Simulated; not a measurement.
An unnamed-code run. Input:

Unnamed-code input:
```yaml
crystal:
  lattice:
    - [5.8766622125, 2.0118356272, 0.0]
    - [-5.8766622125, 2.0118356272, 0.0]
    - [-1.2286535659, 0.0, 4.7940957656]
  atoms:
    - { symbol: Fe, position: [0.0, 0.0, 0.0] }
    - { symbol: Fe, position: [0.0, 0.0, 0.5] }
    - { symbol: Fe, position: [0.7967526398, 0.2032473602, 0.6288912145] }
    - { symbol: Fe, position: [0.2032473602, 0.7967526398, 0.3711087855] }
    - { symbol: Ge, position: [0.1896242201, 0.8103757799, 0.8569976353] }
    - { symbol: Ge, position: [0.8103757799, 0.1896242201, 0.1430023647] }
    - { symbol: Ge, position: [0.4335733156, 0.5664266844, 0.7078981126] }
    - { symbol: Ge, position: [0.5664266844, 0.4335733156, 0.2921018874] }
    # started spin-polarised from site moments (not shown); ended ferromagnetic
kpoints:
  mp_grid: { grid: [11, 11, 9] }
  band_path:
    path:
      - [[0.0, 0.0, 0.0], [0.2812241854, 0.2812241854, 0.0]]  # Γ-C
      - [[-0.2812241854, 0.7187758146, 0.0], [-0.5, 0.5, 0.0], [0.0, 0.0, 0.0], [-0.5, 0.5, 0.5], [-0.2628147571, 0.7371852429, 0.5]]  # C_2-Y_2-Γ-M_2-D
      - [[0.2628147571, 0.2628147571, 0.5], [0.0, 0.0, 0.5], [0.0, 0.0, 0.0]]  # D_2-A-Γ
      - [[0.0, 0.5, 0.5], [0.0, 0.0, 0.0], [0.0, 0.5, 0.0]]  # L_2-Γ-V_2
    npoints: 12
hamiltonian:
  xc: r2scan
  pseudopotentials: { kind: paw }
magnetization: { spin_polarized: true }
scf:
  n_extra_bands: 22
  convergence: { dr2_threshold: 0.0000000001 }
  occupations: { method: gaussian, width: 0.05 }
checkpoint: { write: metal.run }
output:
  forces: true
  stress: true
  eigenvalues: true
  cutoff_correction: 700 eV
  dos:
    e_range: [-15.0, 12.0]
    de: 0.05
    nscf_kmesh: { grid: [16, 16, 13] }
    projected: { site_lists: { cell: [Fe, Ge] } }
```

Output (shortened):

```
Pseudopotentials: kind: paw
Pseudopotential: Fe, paw, valence charge 16
Pseudopotential: Ge, paw, valence charge 14
Functional definition: r2SCAN
Crystal: 8 atoms, lattice volume = 113.360 Å³
Basis set: ecut = 500 eV, 2881 PW (Γ), exchange–correlation on 192×192×160 points (64 copies of the dense FFT grid, shifted against one another)
Bands: 82, of which v1, the nominal top of the filled ones, is band 60 counted from 1 (59 counted from 0)
Symmetry: 4 space group operations
Space group: C2/m (ITA 12), of the structure as read, at distance tolerance 4.8e-5 Å
k-points: 300 of 1089
PAW frozen core: Fe, regenerated for the run's functional
PAW frozen core: Ge, regenerated for the run's functional
Initial density: superposition of atomic densities (chi_scale 0.1, normalization cell)
Initial wavefunctions: pseudopotential atomic-orbital guess
Eigensolver: davidson
Functional: x = r2scan, c = r2scan; τ floored in thin density (d = 2e-4 eV/Å³)
iter 1 solved again at ethr=2.63e-3 eV; its pass at ethr=3.10e-3 eV (dr2=3.15e0 eV) is discarded
SCF iter   1: F=—  HF=-35147.868369 eV  |F-HF|=—  |Δ(HF+E_count)|=         —  Δρ=4.07e-2 (↑2.07e-2 ↓4.07e-2)  dr2=3.69e0  dr2_τ=3.35e-2  dr2_m=4.47e-1  M=8.858 μB ∫|m|=10.134 μB  β_m=1.00  ethr=2.63e-3  ⟨swp⟩=3.0  Hψ=263998  notcnv=0
Mixer restart at iter 1: flushing history
all-band conjugate gradients solve this SCF's bands
preconditioner: auto → Kerker (q_TF=auto, 2.754 Å⁻¹)
spin=Collinear: Kerker preconditioning applied to the charge; magnetization (m = ρ↑ − ρ↓) channel mixes plain (no charge-response kernel on spin).
SCF iter   2: F=—  HF=-35149.515928 eV  |F-HF|=—  |Δ(HF+E_count)|=    1.65e0  Δρ=1.87e-2 (↑1.64e-2 ↓1.87e-2)  dr2=2.50e0  dr2_τ=4.03e-3  dr2_m=2.57e-2  M=8.780 μB ∫|m|=10.365 μB  β_m=1.00  ethr=2.63e-3  ⟨swp⟩=2.9  Hψ=81574  notcnv=0  defer=6475  κ⁻¹=1.0e0(r=1)…
SCF iter   3: F=—  HF=-35152.842601 eV  |F-HF|=—  |Δ(HF+E_count)|=    3.33e0  Δρ=1.42e-2 (↑1.34e-2 ↓1.42e-2)  dr2=1.91e0  dr2_τ=1.73e-3  dr2_m=1.00e-3  M=8.744 μB ∫|m|=10.408 μB  β_m=1.00  ethr=2.09e-3  ⟨swp⟩=2.0  Hψ=62446  notcnv=0  defer=7548  κ⁻¹=4.7e-2(r=2)
SCF iter   4: F=—  HF=-35153.167330 eV  |F-HF|=—  |Δ(HF+E_count)|=   3.25e-1  Δρ=6.74e-3 (↑6.74e-3 ↓6.23e-3)  dr2=1.89e-1  dr2_τ=1.71e-3  dr2_m=7.82e-3  M=8.745 μB ∫|m|=10.402 μB  β_m=1.00  ethr=1.59e-3  ⟨swp⟩=3.0  Hψ=95250  notcnv=0  defer=7542  κ⁻¹=1.1e-2(r=3)
SCF iter   5: F=—  HF=-35153.237929 eV  |F-HF|=—  |Δ(HF+E_count)|=         —  Δρ=2.16e-2 (↑5.52e-3 ↓2.16e-2)  dr2=8.52e-1  dr2_τ=2.39e-3  dr2_m=1.16e-1  M=8.229 μB ∫|m|=9.809 μB  β_m=1.00  ethr=1.58e-4  ⟨swp⟩=2.9  Hψ=79633  notcnv=0  defer=7275
Mixer restart at iter 5: flushing history
SCF iter   6: F=—  HF=-35154.624952 eV  |F-HF|=—  |Δ(HF+E_count)|=    1.39e0  Δρ=3.09e-2 (↑2.26e-2 ↓3.09e-2)  dr2=2.44e0  dr2_τ=9.20e-3  dr2_m=2.95e-2  M=8.629 μB ∫|m|=10.188 μB  β_m=1.00  ethr=4.17e-5  ⟨swp⟩=3.0  Hψ=101802  notcnv=0  defer=7275
SCF iter   7: F=—  HF=-35154.768206 eV  |F-HF|=—  |Δ(HF+E_count)|=   1.43e-1  Δρ=1.67e-2 (↑6.08e-3 ↓1.67e-2)  dr2=5.87e-1  dr2_τ=1.02e-2  dr2_m=3.27e-2  M=8.824 μB ∫|m|=10.448 μB  β_m=1.00  ethr=4.17e-5  ⟨swp⟩=3.0  Hψ=106374  notcnv=0  defer=7236  κ⁻¹=1.0e0(r=1)
SCF iter   8: F=—  HF=-35154.931297 eV  |F-HF|=—  |Δ(HF+E_count)|=   1.63e-1  Δρ=3.85e-3 (↑3.77e-3 ↓3.85e-3)  dr2=1.15e-1  dr2_τ=2.07e-4  dr2_m=2.70e-4  M=8.987 μB ∫|m|=10.655 μB  β_m=1.00  ethr=4.17e-5  ⟨swp⟩=3.0  Hψ=96938  notcnv=0  defer=7236  κ⁻¹=4.3e-2(r=2)
SCF iter  27: F=-35154.967312 eV  HF=-35154.967312 eV  |F-HF|=1.46e-11  |Δ(HF+E_count)|=  9.46e-11  Δρ=1.15e-7 (↑9.92e-8 ↓1.15e-7)  dr2=5.29e-11  dr2_τ=1.69e-13  dr2_m=1.38e-12  M=9.061 μB ∫|m|=10.736 μB  ethr=1.00e-12  ⟨swp⟩=9.5  Hψ=249069  notcnv=0
SCF 1 converged in 27 iterations: F = -35154.967312 eV  dr2 = 5.29e-11
Stability not checked (another_mixer)
NSCF: frozen V_eff on 112 k-points
NSCF: frozen V_eff on 889 k-points
SCF converged after 27 iterations
Magnetization: 9.0606 μB (64.5303 up, 55.4697 down)
Absolute magnetization: 10.7404 μB (∫|ρ↑−ρ↓|, with the PAW one-centre terms)
Spin contamination: 0.5297 ħ² per cell (⟨S²⟩ above its minimum at these occupations)
Per-site moments (μB) at R_I (Å): [(2.2771106390644453, 1.0207383929751757), (2.3673811542361607, 1.0200105773891894), (2.5513414014158187, 1.0103558641518868), (2.551341401415818, 1.0103558641518868), (-0.06656424899047199, 1.0103558641518868), (-0.06656424899047222, 1.0103558641518868), (-0.08207599977396259, 1.0200105773891894), (-0.08207599977396257, 1.0200105773891894)]
Free energy (F): -35154.967312 eV
Harris-Foulkes:  -35154.967312 eV  (|F-HF|=1.46e-11)
Internal energy: -35154.962675 eV  (E = F + TS)
E sigma→0 (E₀):  -35154.964993 eV
Entropy (-TS):   -0.004637 eV (-0.580 meV/atom)
Estimated correction to a cutoff of 700 eV: -0.014578 eV
Fermi energy:    15.201371 eV
--- Per-component energies (eV) ---
  E_band       = -1449.006195
  E_kinetic    = 1851.589802
  E_local      = -18013.229115  (includes V_loc(G=0)·N_el)
  E_nonlocal   = 2573.033288
  E_hartree    = 7807.206391
  E_xc         = -731.584163
  E_vxc        = -947.716583  (∫ρ·V_xc dr)
  E_paw        = -13654.157295  (= ΣΔE_a)
  E_vpaw       = -2591.048252  (= ΣTr[D̂ρ^β])
  E_aug_tail   = 0.001100  (compensation charges beyond the density's cutoff)
  E_vtau       = 63.951304  (kinetic-family band-sum trace: ∫τ·v_τ [+ j·A + Jᵃ·Aᵃ] dr)
  E_ewald      = -14982.321719
  E_core_change = -5.500963  (= ΣΔE_core)
  E_smearing   = -0.004637  (= −TS)
  E_closure    = 0.000000  (closes the sum)
  Σ components = -35154.967312   (vs F -35154.967312, Δ=0.00e0)
  [band-id]    e_kinetic+e_local+e_nonlocal+2·e_hartree+e_vxc+e_vpaw+e_augmentation_tail+e_vtau = -1449.005675   (vs E_band -1449.006195, Δ=5.20e-4)
--- Forces (eV/Å), atoms counted from 1 ---
  atom   1  Fe     0.00000000     0.00000000     0.00000000
  atom   2  Fe     0.00000000     0.00000000     0.00000000
  atom   3  Fe    -0.00383973     0.00000000    -0.00349332
  atom   4  Fe     0.00383973     0.00000000     0.00349332
  atom   5  Ge     0.00013817     0.00000000    -0.00000704
  atom   6  Ge    -0.00013817     0.00000000     0.00000704
  atom   7  Ge     0.00149381     0.00000000     0.00056487
  atom   8  Ge    -0.00149381     0.00000000    -0.00056487
  max |Σ_I F_I| component: 4.34e-19 eV/Å
--- Stress (GPa, compression-positive) ---
        0.012429       0.000000       0.005092
        0.000000       0.006462       0.000000
        0.005128       0.000000      -0.009095
  P = ⅓ Tr σ = 0.0033 GPa (0.033 kbar)
  The stress holds the Pulay correction. Without it, at fixed plane waves, as pw.x and ABINIT print it: P = -0.1226 GPa
  The stress includes an estimate of the error left by incomplete SCF convergence (largest component -0.0001 GPa).
--- Band table (eV; the first three rows and the last of 600) ---
  k-point 0 ↑: bands = ["-77.3032", "-77.2740", "-77.1828", "-76.9290", "-42.0811", "-42.0782", "-42.0499", "-42.0022", "-41.9836", "-41.9664", "-41.9260", "-41.8981", "-41.8654", "-41.6403", "-41.6026", "-41.5982", "-10.3273", "-10.3144", "-10.2837", "-10.2799", "-10.2721", "-10.2503", "-10.2428", "-10.2398", "-10.2257", "-10.2182", "-10.2140", "-10.2064", "-10.2045", "-10.2001", "-10.1755", "-10.1733", "-10.1725", "-10.1596", "-10.1446", "-10.1283", "1.8863", "5.0966", "6.5292", "7.2498", "9.2372", "9.4546", "9.8053", "10.4568", "10.5726", "10.6454", "10.9824", "11.0606", "11.2026", "11.3063", "11.3109", "11.4995", "11.8898", "11.9945", "12.2137", "12.4155", "12.5325", "12.6542", "12.9029", "13.0104", "13.6249", "14.1640", "14.3236", "14.6140", "15.3803", "15.6591", "16.4848", "18.6482", "18.7665", "19.0373", "19.8817", "20.0817", "20.5553", "21.3935", "21.9082", "22.0220", "22.1799", "24.4950", "24.5811", "24.9695", "25.8231", "25.9600"]
  k-point 1 ↑: bands = ["-77.3032", "-77.2740", "-77.1827", "-76.9291", "-42.0809", "-42.0782", "-42.0505", "-42.0018", "-41.9838", "-41.9654", "-41.9260", "-41.8980", "-41.8584", "-41.6404", "-41.6071", "-41.6017", "-10.3272", "-10.3154", "-10.2840", "-10.2778", "-10.2744", "-10.2493", "-10.2447", "-10.2375", "-10.2272", "-10.2178", "-10.2142", "-10.2048", "-10.2043", "-10.1992", "-10.1757", "-10.1742", "-10.1715", "-10.1595", "-10.1445", "-10.1281", "1.9676", "5.0819", "6.4171", "7.1134", "9.2445", "9.4366", "9.8362", "10.4544", "10.5140", "10.6999", "10.9667", "11.0993", "11.2248", "11.3000", "11.3290", "11.5435", "11.6838", "12.1328", "12.1716", "12.3576", "12.4499", "12.8282", "12.8550", "13.2431", "13.6006", "14.1762", "14.4955", "14.8037", "15.2693", "15.5104", "16.7222", "18.1516", "18.5002", "19.0022", "19.9334", "19.9755", "20.7107", "21.1633", "22.1353", "22.2171", "22.6622", "24.0706", "24.5226", "25.6701", "25.7605", "26.1917"]
  k-point 2 ↑: bands = ["-77.3032", "-77.2741", "-77.1824", "-76.9294", "-42.0803", "-42.0782", "-42.0520", "-42.0009", "-41.9844", "-41.9631", "-41.9259", "-41.8978", "-41.8380", "-41.6407", "-41.6292", "-41.6024", "-10.3269", "-10.3168", "-10.2870", "-10.2808", "-10.2696", "-10.2469", "-10.2458", "-10.2363", "-10.2301", "-10.2191", "-10.2130", "-10.2037", "-10.2004", "-10.1971", "-10.1760", "-10.1758", "-10.1700", "-10.1591", "-10.1441", "-10.1277", "2.2084", "4.9763", "5.9610", "7.1736", "8.9456", "9.5367", "9.9224", "10.4010", "10.4484", "10.6813", "11.0638", "11.1181", "11.2804", "11.2941", "11.3894", "11.5185", "11.5851", "12.0606", "12.3067", "12.3436", "12.4325", "12.8420", "12.8901", "13.5082", "13.5106", "14.3187", "14.7771", "15.0289", "15.2342", "15.8220", "17.0735", "17.6511", "17.7847", "18.6044", "19.5348", "19.8362", "20.4725", "21.4330", "22.6994", "22.9113", "23.5317", "23.7609", "24.6448", "25.5058", "25.9704", "26.1148"]
  k-point 299 ↓: bands = ["-73.6060", "-73.4892", "-73.4442", "-73.4083", "-38.4515", "-38.4489", "-38.3477", "-38.3147", "-38.2868", "-38.2863", "-38.2439", "-38.2148", "-38.1174", "-38.1088", "-38.0949", "-38.0799", "-10.3336", "-10.3273", "-10.2947", "-10.2884", "-10.2837", "-10.2610", "-10.2599", "-10.2530", "-10.2433", "-10.2356", "-10.2315", "-10.2248", "-10.2192", "-10.2167", "-10.1982", "-10.1901", "-10.1798", "-10.1699", "-10.1654", "-10.1361", "2.5342", "3.2254", "6.4065", "7.3834", "9.6752", "10.6275", "11.4473", "11.4863", "11.8188", "12.3195", "12.4049", "12.6821", "13.1331", "13.1394", "13.4524", "13.5060", "14.3574", "14.3696", "14.7458", "15.1961", "15.8516", "15.9303", "16.2626", "16.5612", "16.5951", "16.7989", "17.0032", "17.3538", "17.5529", "17.8565", "18.0753", "18.2523", "18.4761", "19.5268", "19.9738", "20.1025", "20.7040", "20.9077", "21.9584", "22.1369", "23.0834", "23.7775", "24.6745", "25.5913", "26.3325", "27.0686"]
  band table: 82 of 82 bands, residual norms ≤ 1.0e-3 eV
```

Cost: very roughly 60 core-minutes on shared cores.

The first step of the workflow began from a Materials Project structure, measured or hypothetical; the Crystallography Open Database copy checked does not list it. COD files the formula under space group No. 198, so this cell is another polymorph or a model. Its standing as an ambient phase is unchecked. Symmetry was held in the r²SCAN relaxation; its stability against distortions is not shown here. Magnetic state: ferromagnetic, the only order run, not a proven ground state. Other orbital occupations within this spin state were not tried. For itinerant 3d metals, meta-GGAs of the SCAN family and hybrids are commonly reported to give too large moments. Point labels and valley counts follow the cell and symmetry of the run. Scalar-relativistic: spin–orbit coupling is off unless named, which matters more the heavier the elements.

Potentials: the later of the program's two PAW sets.

The unnamed code is a plane-wave DFT program.
